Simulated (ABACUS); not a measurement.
Worked example: self-consistent single point of GaAs (F-43m, 8 atoms in the cell; from Materials Project mp-2534, changed as shown) in ABACUS.

Method: PBE, numerical atomic orbitals SZP (confined pseudo-atomic orbitals with Gaussian additions; energy shift 0.003 Ry), PseudoDojo 0.5 standard norm-conserving PBE (tails mended) pseudopotentials (ABACUS).

The change in words: lattice scaled by 1.02. Reference geometry (F-43m):
```
GaAs
1.0
    5.75018     0.00000     0.00000
    0.00000     5.75018     0.00000
    0.00000     0.00000     5.75018
Ga As
4 4
Cartesian
  0.00000   0.00000   0.00000
  0.00000   2.87509   2.87509
  2.87509   0.00000   2.87509
  2.87509   2.87509   0.00000
  1.43755   1.43755   4.31264
  1.43755   4.31264   1.43755
  4.31264   1.43755   1.43755
  4.31264   4.31264   4.31264
```

Reference input (self-consistent single point, DFT, PBE, numerical atomic orbitals SZP (confined pseudo-atomic orbitals with Gaussian additions; energy shift 0.003 Ry), PseudoDojo 0.5 standard norm-conserving PBE (tails mended) pseudopotentials): basis = SZP numerical atomic orbitals, energy shift 0.003 Ry; KPT = Gamma 4 4 4 0 0 0; basis_type = lcao; ecutwfc = 100 Ry; smearing_method = fd; smearing_sigma = 0.00734986 Ry; potentials = PseudoDojo 0.5 standard norm-conserving PBE (tails mended); symmetry = 1; symmetry_prec = 1e-05; ks_solver = genelpa; scf_nmax = 100; scf_thr = 1.0e-07. This run's input differs from it in these lines:

```diff
@@ -32,5 +32,5 @@
 LATTICE_VECTORS
-   5.7501800000    0.0000000000    0.0000000000
-   0.0000000000    5.7501800000    0.0000000000
-   0.0000000000    0.0000000000    5.7501800000
+   5.8651840000    0.0000000000    0.0000000000
+   0.0000000000    5.8651840000    0.0000000000
+   0.0000000000    0.0000000000    5.8651840000
```

Output (repeated stretches shortened):

```
 SELF-CONSISTENT
 -------------------------------------------

                  longest orb rcut (Bohr) = 9.5
   longest nonlocal projector rcut (Bohr) = 1.94
                     search radius (Bohr) = 22.9

                          real space grid = [ 72, 72, 72 ]
                                 init_chg = atomic

 LCAO ALGORITHM --------------- ION=   1  ELEC=   1--------------------------------

 Density error is 0.0326436584851
 E_KohnSham     -1460.3141415606     -19868.5931952027
 E_Fermi        0.5232925237         7.1197600437

 LCAO ALGORITHM --------------- ION=   1  ELEC=   2--------------------------------

   [... lines left out ...]

   [... 4 blocks of this kind left out ...]

 LCAO ALGORITHM --------------- ION=   1  ELEC=   7--------------------------------

 Density error is 4.20410250789e-07
 E_KohnSham     -1460.3429153495     -19868.9846826851
 E_Fermi        0.5349256448         7.2780367752

 LCAO ALGORITHM --------------- ION=   1  ELEC=   8--------------------------------

 Density error is 4.00551627547e-08
 E_KohnSham     -1460.3429153494     -19868.9846826838
 E_KS(sigma->0) -1460.3425304959     -19868.9794464834
 E_entropy(-TS) -0.0007697070        -0.0104724007
 E_Fermi        0.5349254603         7.2780342657
 charge density convergence is achieved
 final etot is -19868.984683 eV
 EFERMI = 7.2780342657 eV

 STATE ENERGY(eV) AND OCCUPATIONS    NSPIN == 1
   [... 65 lines left out ...]

 TOTAL-FORCE (eV/Angstrom)
                       Ga1         0.0000000000         0.0000000000         0.0000000000
                       Ga2         0.0000000000         0.0000000000         0.0000000000
                       Ga3         0.0000000000         0.0000000000         0.0000000000
                       Ga4         0.0000000000         0.0000000000         0.0000000000
                       As1         0.0000000000         0.0000000000         0.0000000000
                       As2         0.0000000000         0.0000000000         0.0000000000
                       As3         0.0000000000         0.0000000000         0.0000000000
   [... lines left out ...]

 TOTAL-STRESS (KBAR)
        -9.4363759337         0.0000000000        -0.0000000000
         0.0000000000        -9.4363759337         0.0000000000
         0.0000000000        -0.0000000000        -9.4363759337
 TOTAL-PRESSURE: -9.436376 KBAR

 --------------------------------------------
 !FINAL_ETOT_IS -19868.9846826837565459 eV
 --------------------------------------------
```

The run converged in 8 iterations. Against the reference run the free energy drops by 5.7 meV/atom, the pressure goes from 2.36 to -0.94 GPa and no clean gap remains (levels overlap or are partly filled), against 0.32 eV before.

The atom-centred basis is finite, which shifts total energies and pressures against plane waves. A single-zeta basis is rough, for pressures and forces above all. The structure comes from a collection of computed structures, made at another level of theory; the collection holds predicted forms beside known ones. No clean gap shows at this smearing width and mesh (spacing up to 0.27 Å⁻¹); the mesh is coarse for partly filled bands, so the values carry mesh errors. Semi-local functionals can close small gaps.

Cost on one core: roughly 60 core-seconds.

The atomic orbitals were generated for these runs; they are not ABACUS's published sets and were checked against plane waves on a few crystals only.

“Tails mended”: in these copies of the files the far tail of each local potential was reset to the Coulomb form.
